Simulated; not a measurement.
The relaxed structure here is a generated cell of Zn: the first start was made by a random draw of sites in a space group, and the end was not matched to a known phase here, so it may be hypothetical. Known forms of Zn include space group No. 194.

A relaxed structure of Zn. Method: PBE (plane waves to 420 eV, PAW, scalar-relativistic).

```xyz
4
Lattice="5.0340 0.0000 0.0000 -2.5170 4.3596 0.0000 0.0000 0.0000 2.9420" Properties=species:S:1:pos:R:3 pbc="T T T"
Zn     0.0000     0.0000     1.4710
Zn     2.5170     0.0000     0.0000
Zn    -1.2585     2.1798     0.0000
Zn     1.2585     2.1798     0.0000
```

Question: Determine the symmetry and give the standard cell with its independent sites.

Answer: Space group P6/mmm (No. 191); a = 5.0340 Å, b = 5.0340 Å, c = 2.9420 Å, α = 90.00°, β = 90.00°, γ = 120.00°

```json
[
 {"atom": "Zn", "site": "1b", "symmetry": "6/mmm", "x": "0.0000", "y": "0.0000", "z": "0.5000"},
 {"atom": "Zn", "site": "3f", "symmetry": "mmm", "x": "0.0000", "y": "0.5000", "z": "0.0000"}
]
```

Question: Give the shortest distances between elements (the closest pairs, up to four, under 3.6 Å).

Answer: Zn–Zn 2.52 Å.

The volume per atom comes out as 16.14 Å³ and the band gap is no gap (metallic). The density of states at the Fermi level comes out as about 0.24 states/eV/atom (0.05 eV Fermi–Dirac broadening, 11×11×16 k-mesh).

No spin polarisation in the result.

The run could not lower the symmetry of its start; a shaken copy of this end point relaxes with PBE to P-1 (No. 2) at a tolerance of 0.01 Å, C2/m (No. 12) at 0.1 Å, 0.08 eV/atom lower.
